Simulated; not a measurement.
TaSe2:
```
TaSe2
1.0
    1.74727     1.00879     7.01426
   -1.74727     1.00879     7.01426
    0.00000    -2.01757     7.01426
Se Ta
2 1
Direct
  0.25458   0.25458   0.25458
  0.74542   0.74542   0.74542
  0.00000   0.00000   0.00000
```

Relaxed with PBE. Special points in fractions of this cell's reciprocal vectors: Γ (0.000, 0.000, 0.000); T (0.500, 0.500, 0.500); H2 (0.820, 0.180, 0.500); H0 (0.500, -0.180, 0.180); L (0.500, 0.000, 0.000); S0 (0.340, -0.340, 0.000); S2 (0.660, 0.000, 0.340); F (0.500, 0.000, 0.500).

Problem. List the band energies nearest the Fermi level at these points for plane-wave PAW PBE.

Solution. In eV from the Fermi level; about four levels below and three above (degenerate sets whole), none deeper than 8.9 eV; points with the same levels are listed once.

| k | below | above |
|---|---|---|
| Γ | -1.74 -0.12 -0.11 -0.11 | 0.17 0.17 3.86 3.86 |
| T | -3.09 -3.09 -3.05 -0.15 -0.15 | 0.18 0.18 0.47 |
| H2 | -4.69 -3.61 -3.30 -3.08 | 1.23 1.24 1.69 |
| L | -3.29 -2.66 -1.47 -1.02 | 2.15 2.67 4.10 |
| S0 | -4.78 -3.55 -3.35 -3.11 | 1.20 1.42 1.55 |
| F | -3.25 -2.61 -1.56 -1.16 | 2.15 2.62 3.71 |

Space group R-3m. The workflow started from an entry of the Crystallography Open Database (COD), which files this formula under 5 space groups. Its standing as an ambient phase is unchecked. Symmetry was held in the PBE relaxation; whether a distortion lowers the energy is not shown. The run is not spin-polarised. A crystal of weakly bound layers computed without a dispersion correction: the cell and the soft elastic constants depend strongly on that. With an odd number of electrons in the cell and no spin polarisation, the count alone makes it a metal. Spin–orbit coupling is left out wherever it is not named.

Potentials: the later of the program's two PAW sets.
